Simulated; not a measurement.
Cu Kα1 powder pattern (kinematic, no thermal factors).
```
2θ (°)  relative intensity  assignment
 25.21                 100       1 1 1
 41.76                  95       2 2 0
 49.40                  96       3 1 1
 51.76                  16       2 2 2
 60.53                   2       4 0 0
 66.62                   5       3 3 1
 68.59                  18       4 2 0
 76.23                  22       4 2 2
 81.79                  34       5 1 1
```

The pattern is computed from a structure relaxed with DFT PBE, scalar-relativistic, plane waves, PAW. No spin polarisation. Its elements are C, P.

Give the structure.

PC$_{5}$.
Space group F-43m (No. 216). a = 6.114 Å, b = 6.114 Å, c = 6.114 Å, α = 90.00°, β = 90.00°, γ = 90.00°
| atom | site | symmetry | x | y | z |
| --- | --- | --- | --- | --- | --- |
| P | 4d | -43m | 0.2500 | 0.2500 | 0.7500 |
| C | 16e | .3m | 0.4085 | 0.0915 | 0.4085 |
| C | 4b | -43m | 0.5000 | 0.0000 | 0.0000 |

A pattern alone doesn't exclude other cells with like lines; this is the one computed.

Another cell of PC5 relaxed alike, in P3m1, lies 2.85 eV/atom lower, so this cell isn't the stable form at this level.

The cell was found from a structure generator's guess, not taken from experiment.

Wall time of the runs with 6 atoms in the input, where recorded: PBE cell relaxation (2 runs), 24 to 64 s each; PBE single point, 53 s. They ran on one thread of Arm Neoverse V1. This isn't a like-for-like benchmark. The hosts were shared, and the program was a development build.
